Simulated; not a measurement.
Total density of states per atom from PBEsol (plane waves, PAW), in 0.25 eV bins, energy from the Fermi level:

```tsv
E (eV)	states/eV/atom
-7.85	0.00
-7.60	0.04
-7.35	0.20
-7.10	0.29
-6.85	0.32
-6.60	0.37
-6.35	0.37
-6.10	0.23
-5.85	0.33
-5.60	0.33
-5.35	0.42
-5.10	0.63
-4.85	0.90
-4.60	0.83
-4.35	0.90
-4.10	0.91
-3.85	1.15
-3.60	0.98
-3.35	1.88
-3.10	1.43
-2.85	1.70
-2.60	1.29
-2.35	1.91
-2.10	2.20
-1.85	2.62
-1.60	1.93
-1.35	1.61
-1.10	1.10
-0.85	1.06
-0.60	0.70
-0.35	0.29
-0.10	0.45
0.15	0.43
0.40	0.37
0.65	0.30
0.90	0.30
1.15	0.33
1.40	0.38
1.65	0.30
1.90	0.25
2.15	0.34
2.40	0.32
2.65	0.31
2.90	0.34
3.15	0.31
3.40	0.29
3.65	0.39
3.90	0.40
4.15	0.40
4.40	0.39
4.65	0.37
```

### Question
Pick the material that matches.
A. NiBi3, Cu3Au type
B. SiNi2, Pnma (Si on 4c, Ni on 4c, Ni on 4c)
C. Ni, bcc (W type)
D. SiO2, P3_121 (Si on 3a, O on 6c)

### Answer
B, SiNi2, Pnma (Si on 4c, Ni on 4c, Ni on 4c). Within 0.5 eV of the Fermi level: Ni 3d 67 %, Si 3p 23 %. Projections are on Löwdin-orthogonalised atomic valence shells; empty p or d shells of many metals are not among them.

The PBEsol relaxation kept the symmetry of its start; of distortions, only those at the zone centre were tested. The run is not spin-polarised.

Potentials: the earlier of the program's two PAW sets. The files were generated under PBE; for other functionals the program regenerates the frozen cores, and for LDA and PBEsol the local potential too.
